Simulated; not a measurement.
Input:

Input:
```yaml
crystal:
  lattice:
    - [3.1375178732, 0.0, 0.0]
    - [-1.5687589366, 2.717170183, 0.0]
    - [0.0, 0.0, 5.13853]
  atoms:
    - { symbol: Zn, position: [0.6666666667, 0.3333333333, 0.0] }
    - { symbol: Zn, position: [0.3333333333, 0.6666666667, 0.5] }
    - { symbol: O, position: [0.6666666667, 0.3333333333, 0.6252] }
    - { symbol: O, position: [0.3333333333, 0.6666666667, 0.1252] }
kpoints:
  mp_grid: { grid: [9, 9, 5] }
basis: { xc_grid: 2 }
hamiltonian:
  xc: pbesol
  pseudopotentials: { kind: paw }
scf:
  occupations: { method: gaussian, width: 0.05 }
relax:
  f_tol: 0.02
  max_steps: 150
  cell: {}
output: { eigenvalues: true }
```

Output (shortened):

```
Pseudopotential: Zn, paw, valence charge 12
Pseudopotential: O, paw, valence charge 6
Functional definition: PBEsol
Crystal: 4 atoms, lattice volume = 43.807 Å³
Basis set: ecut = 420 eV, 845 PW (Γ), exchange–correlation on 48×48×72 points (8 copies of the dense FFT grid, shifted against one another)
Bands: 22, of which v1, the nominal top of the filled ones, is band 18 counted from 1 (17 counted from 0)
Symmetry: 12 space group operations
Space group: P63mc (ITA 186), of the structure as read, at distance tolerance 3.5e-5 Å
k-points: 36 of 405 (time reversal used)
SCF 1 converged in 7 iterations: F = -7684.136732 eV  dr2 = 3.20e-8
relax step   1: F+E_penalty+E_count = -7684.13673189 eV  Δ(F+E_penalty+E_count) = +0.000e0 eV  max|allowed force component| = 8.884e-3 eV/Å  Δτ_max = 0.0000 Å  P = +12.344 GPa  Ω = 43.807 Å³  (7 SCF iters, dr2 threshold 1.00e-7 eV, accepted)
Crystal: 4 atoms, lattice volume = 45.351 Å³
Basis set: ecut = 420 eV, 893 PW (Γ), exchange–correlation on 48×48×72 points (8 copies of the dense FFT grid, shifted against one another)
SCF 2 converged in 6 iterations: F = -7684.215937 eV  dr2 = 1.10e-7
relax step   2: F+E_penalty+E_count = -7684.21593745 eV  Δ(F+E_penalty+E_count) = -7.921e-2 eV  max|allowed force component| = 1.777e-2 eV/Å  Δτ_max = 0.0019 Å  P = +5.685 GPa  Ω = 45.351 Å³  energy of the carried Pulay correction = -7.588e-3 eV  (6 SCF …
Crystal: 4 atoms, lattice volume = 46.765 Å³
Basis set: ecut = 420 eV, 941 PW (Γ), exchange–correlation on 48×48×72 points (8 copies of the dense FFT grid, shifted against one another)
SCF 3 converged in 6 iterations: F = -7684.236510 eV  dr2 = 1.18e-7
relax step   3: F+E_penalty+E_count = -7684.23651048 eV  Δ(F+E_penalty+E_count) = -2.057e-2 eV  max|allowed force component| = 2.817e-2 eV/Å  Δτ_max = 0.0033 Å  P = +0.469 GPa  Ω = 46.765 Å³  energy of the carried Pulay correction = -1.431e-2 eV  (6 SCF …
Crystal: 4 atoms, lattice volume = 46.802 Å³
SCF 4 converged in 4 iterations: F = -7684.236639 eV  dr2 = 1.31e-7
relax step   4: F+E_penalty+E_count = -7684.23663887 eV  Δ(F+E_penalty+E_count) = -1.284e-4 eV  max|allowed force component| = 8.118e-3 eV/Å  Δτ_max = 0.0025 Å  P = +0.346 GPa  Ω = 46.802 Å³  energy of the carried Pulay correction = -1.448e-2 eV  (4 SCF …
Crystal: 4 atoms, lattice volume = 46.903 Å³
SCF 5 converged in 4 iterations: F = -7684.236328 eV  dr2 = 2.55e-7
relax step   5: F+E_penalty+E_count = -7684.23632826 eV  Δ(F+E_penalty+E_count) = +3.106e-4 eV  max|allowed force component| = 1.786e-4 eV/Å  Δτ_max = 0.0018 Å  P = +0.002 GPa  Ω = 46.903 Å³  energy of the carried Pulay correction = -1.495e-2 eV  (4 SCF …
Crystal: 4 atoms, lattice volume = 46.903 Å³
SCF 6 converged in 8 iterations: F = -7684.257447 eV  dr2 = 2.80e-11
relax step   6: F+E_penalty+E_count = -7684.25744713 eV  Δ(F+E_penalty+E_count) = -2.112e-2 eV  max|allowed force component| = 9.857e-4 eV/Å  Δτ_max = 0.0000 Å  P = +0.647 GPa  Ω = 46.903 Å³  stress off target by 7.07e-1 GPa  SCF on the basis re-selected at …
Crystal: 4 atoms, lattice volume = 47.100 Å³
SCF 7 converged in 5 iterations: F = -7684.256937 eV  dr2 = 8.93e-8
relax step   7: F+E_penalty+E_count = -7684.25693710 eV  Δ(F+E_penalty+E_count) = +5.100e-4 eV  max|allowed force component| = 2.324e-4 eV/Å  Δτ_max = 0.0009 Å  P = +0.023 GPa  Ω = 47.100 Å³  energy of the carried Pulay correction = -9.434e-4 eV  (5 SCF …
Crystal: 4 atoms, lattice volume = 47.100 Å³
SCF 8 converged in 7 iterations: F = -7684.257825 eV  dr2 = 6.78e-12
relax step   8: F+E_penalty+E_count = -7684.25782536 eV  Δ(F+E_penalty+E_count) = -8.883e-4 eV  max|allowed force component| = 1.474e-4 eV/Å  Δτ_max = 0.0000 Å  P = +0.036 GPa  Ω = 47.100 Å³  stress off target by 4.48e-2 GPa  SCF on the basis re-selected at …
SCF converged after 7 iterations
Free energy (F): -7684.257825 eV
Harris-Foulkes:  -7684.257825 eV  (|F-HF|=1.09e-11)
Internal energy: -7684.257825 eV  (E = F + TS)
E sigma→0 (E₀):  -7684.257825 eV
Fermi energy:    7.581905 eV
--- Per-component energies (eV) ---
  E_band       = 63.949139
  E_kinetic    = 610.806358
  E_local      = -3985.667566  (includes V_loc(G=0)·N_el)
  E_nonlocal   = 1338.104531
  E_hartree    = 1633.675606
  E_xc         = -415.074016
  E_vxc        = -289.612518  (∫ρ·V_xc dr)
  E_paw        = -3894.554164  (= ΣΔE_a)
  E_vpaw       = -877.037099  (= ΣTr[D̂ρ^β])
  E_aug_tail   = 0.004185  (compensation charges beyond the density's cutoff)
  E_ewald      = -2973.218044
  E_core_change = 1.665286  (= ΣΔE_core)
  E_smearing   =  0.000000  (= −TS)
  E_closure    = 0.000000  (closes the sum)
  Σ components = -7684.257825   (vs F -7684.257825, Δ=0.00e0)
--- Forces (eV/Å), atoms counted from 1 ---
  atom   1  Zn     0.00000000     0.00000000    -0.00014811
  atom   2  Zn     0.00000000     0.00000000    -0.00014811
  atom   3  O      0.00000000     0.00000000     0.00014672
  atom   4  O      0.00000000     0.00000000     0.00014672
  max |Σ_I F_I| component: 2.78e-6 eV/Å
--- Stress (GPa, compression-positive) ---
        0.044807       0.000000       0.000000
        0.000000       0.044807       0.000000
        0.000000       0.000000       0.019662
  P = ⅓ Tr σ = 0.0364 GPa (0.364 kbar)
--- Band table (eV; the first three rows and the last of 36) ---
  k-point 0: bands = ["-10.8844", "-10.1268", "1.4371", "1.4496", "1.4496", "1.4917", "1.6458", "1.6458", "2.6694", "2.6694", "2.8862", "2.8862", "3.1639", "6.4174", "6.4174", "7.1333", "7.2287", "7.2287", "7.9327", "12.4070", "15.3298", "20.0973"]
  k-point 1: bands = ["-10.8159", "-10.2033", "1.3061", "1.4151", "1.4601", "1.4601", "1.6177", "1.6177", "2.6975", "2.6975", "2.8740", "2.8740", "3.5803", "6.4008", "6.4963", "6.4963", "7.1534", "7.1534", "8.7891", "12.0622", "15.6396", "19.8891"]
  k-point 2: bands = ["-10.6331", "-10.3992", "1.1942", "1.2625", "1.4946", "1.4946", "1.5543", "1.5543", "2.7642", "2.7642", "2.8322", "2.8322", "4.4600", "5.4371", "6.7014", "6.7014", "6.9523", "6.9523", "10.0146", "11.1811", "16.5345", "18.0044"]
  k-point 35: bands = ["-9.9784", "-9.9784", "1.4349", "1.4349", "1.5499", "1.7460", "2.2337", "2.2337", "2.6519", "2.6909", "3.1788", "3.1788", "3.4976", "3.4976", "4.1801", "4.7760", "5.8782", "5.8782", "15.0173", "15.1151", "15.1151", "15.1725"]
--- Relaxed structure (6 steps of the walk, 6 accepted, 2 SCFs on fresh bases) ---
  F+E_penalty+E_count = -7684.25782536 eV   max|allowed force component| = 1.474e-4 eV/Å   (the final SCF, on the basis selected at the relaxed cell)
  cell:  # Å, volume = 47.1001 Å³
    - [3.2294022729152103, 0.0, 0.0]
    - [-1.6147011364576052, 2.796744407383779, 2.219718767182616e-18]
    - [0.0, 4.197783248194562e-18, 5.214906185053045]
  atoms:
    - { symbol: Zn, position: [0.6666666666666666, 0.3333333333333333, 0.0020307138175904875] }
    - { symbol: Zn, position: [0.3333333333333333, 0.6666666666666666, 0.5020307138175905] }
    - { symbol: O, position: [0.6666666666666666, 0.3333333333333333, 0.6231692861824094] }
    - { symbol: O, position: [0.3333333333333333, 0.6666666666666666, 0.12316928618240952] }
```

Cost: around 19 core-seconds (rough) on shared cores.

Space group P6_3mc (wurtzite). The PBEsol relaxation kept the symmetry of its start.

Potentials: the later of the program's two PAW sets.

The program is a plane-wave DFT code.
